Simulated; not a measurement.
# LiF with Sn replacing Li: gradients before and after relaxing the atoms

Start: a supercell of LiF (rock salt type, Fm-3m) built from an entry of the Crystallography Open Database (COD), with all atoms left at the host's positions.

Space group Fm-3m (No. 225); a = 12.0840 Å.

| site | Wyckoff | site symmetry | x | y | z |
| --- | --- | --- | --- | --- | --- |
| Sn | 4a | m-3m | 0.0000 | 0.0000 | 0.0000 |
| Li2 | 48h | m.m2 | 0.1667 | 0.1667 | 0.0000 |
| Li5 | 32f | .3m | 0.3333 | 0.1667 | 0.1667 |
| Li15 | 24e | 4m.m | 0.5000 | 0.5000 | 0.3333 |
| F28 | 32f | .3m | 0.1667 | 0.1667 | 0.1667 |
| F30 | 24e | 4m.m | 0.5000 | 0.5000 | 0.1667 |
| F32 | 48i | m.m2 | 0.5000 | 0.3333 | 0.3333 |
| F41 | 4b | m-3m | 0.5000 | 0.5000 | 0.5000 |

One atom of each set is listed; the run and its k-mesh use a cell of 54 atoms with edges of 8.54, 8.54, 8.54 Å.

All values are calculated (DFT, PBE, plane waves and PAW, scalar-relativistic, 420 eV cutoff, Γ-centred 3×3×3 k-points, Fermi–Dirac smearing 0.01 eV, cell charge +1), not measured.

The largest force at the start is 4.6 eV/Å. Relaxing the ions at fixed cell moves them by 0.238 Å at most (atom 30, F) and 0.105 Å rms.

```
site  moved (Å)              first shell before                    first shell after  V_zz before (10²¹ V/m²)  η before
  Sn      0.000                   6 F at 2.01 Å                        6 F at 2.25 Å                     0.00         –
 Li2      0.134                   6 F at 2.01 Å                   6 F at 1.92–2.11 Å                   -0.064      0.86
Li15      0.073                   6 F at 2.01 Å                   6 F at 1.85–2.01 Å                    0.042      0.00
 F28      0.014                  6 Li at 2.01 Å                  6 Li at 2.01–2.03 Å                     0.62      0.00
 F30      0.238  5 Li at 2.01 Å, 1 Sn at 2.01 Å  5 Li at 1.85–2.11 Å, 1 Sn at 2.25 Å                    -0.73      0.00
 F32      0.003                  6 Li at 2.01 Å                  6 Li at 1.92–2.01 Å                     0.56      0.06
```

(1) What are V_zz and η after the relaxation?

Answers

(1) 

```csv
site,V_zz after,η after,change of V_zz
Sn,0.00,–,0.00
Li2,0.11,0.31,–
Li15,-0.031,0.00,-0.07
F28,0.15,0.00,-0.47
F30,1.23,0.00,+1.96
F32,-1.25,0.57,-1.81
```

The largest change of V_zz along a kept axis is on F30, from -0.73 to 1.23. In per cent, |V_zz| changes by -75 on F (all sites that start above 0.5, bar those whose gradient vanishes or changes sign or whose main axis turns by over 40°). Where |V_zz| stays above 0.1 and the axes keep their order, η moves most on F32, from 0.06 to 0.57. V_zz changes sign on F30 (same axis), F32 (same axis), Li15 (same axis). On Li2 the largest principal value lies along another axis in the second run, so the two V_zz can't be compared directly. Other sites with |V_zz| of 0.02 or less aren't listed.

The defect repeats with the cell of 54 atoms, so it feels its images: sites between two images don't show the values beside a lone defect, and zeros or small values of η there can come from the images' arrangement. A uniform background compensates the cell's charge. Without spin–orbit coupling (the program notes it for Sn) the gradients can shift by some per cent, and by up to a factor of two, as the program warns. With these PAW files V_zz is typically within 2 to 3 % of all-electron values, but misses above 10 % occur on Li.
Before: The cell keeps the host's lattice, where the PBE pressure is 14 GPa (in a charged cell this depends on the convention for the mean potential). The neighbours have not yet relaxed around the defect (largest force 4.6 eV/Å), so the values at and beside it are those of a strained start, not of the defect in a real crystal.
After: The relaxation keeps the site symmetry m-3m of the start, so the impurity can't leave its site; a start off the site could end lower. The cell keeps the host's lattice, where the PBE pressure is 10 GPa (in a charged cell this depends on the convention for the mean potential).

Timing: of two timed runs behind this (inputs of 54 atoms), the shorter needed 59 s of wall time and the longer 2.5 min, on one thread of Arm Neoverse V1. Launch command: `dft run input.yaml --threads 1 --pin off --max-ram 3072MiB --backend cpu --events-out ev --progress --plain --runs-dir out`. The machines were shared, so the times are rough. The program was a development build.
